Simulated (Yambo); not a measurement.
Yambo run on SiC (space group P3m1, No. 156). The wavefunctions are LDA (pw.x of Quantum ESPRESSO, ONCV potentials, scalar-relativistic) ones on a 6×6×1 mesh (20 occupied bands); a = 3.077 Å, b = 3.077 Å, c = 12.584 Å, α = 90.00°, β = 90.00°, γ = 120.00°.

Yambo input:

```
rim_cut
gw0
dyson
el_el_corr
HF_and_locXC
ppa
em1d
RandQpts= 1000000
RandGvec= 1 Ry
EXXRLvcs= 82 Ry
VXCRLvcs= 328 Ry
Chimod= "HARTREE"
% BndsRnXp
 1 | 105 |
%
NGsBlkXp= 8 Ry
% LongDrXp
 1.0 | 1.0 | 1.0 |
%
PPAPntXp= 27.2114 eV
% GbndRnge
 1 | 105 |
%
GTermKind= "BG"
DysSolver= "n"
ExtendOut
% QPkrange
 1 | 1 | 20 | 20 |
 4 | 4 | 20 | 21 |
%
```

k points by index: 1 = Γ, 4 = M.

Resulting energies as the program prints them:

```
#    K-point    Band    Eo [eV]    E [eV]    E-Eo [eV]    Vxc [eV]    Vnlxc [eV]    Sc|Eo [eV]    Sc|E [eV]    dSc/dw|Eo [eV]    Re(Z)    Im(Z)
#
    1    20    0.000000    -0.304773    -0.304773    -14.87152    -17.46038    2.208296    2.284079    -6.764475    0.800902    -0.001161
    4    20    -1.383181    -1.840950    -0.457768    -14.24693    -17.38747    2.566033    2.682772    -6.938029    0.796831    -0.001209
    4    21    1.912831    2.468312    0.555481    -11.02210    -6.739091    -3.608731    -3.727531    -5.818793    0.823833    -0.001063
```
(The two width columns are left out.) Convergence of these settings isn't established.

Geometry of the Materials Project entry, not relaxed at this level.

This is not the ordinary phase of the substance.
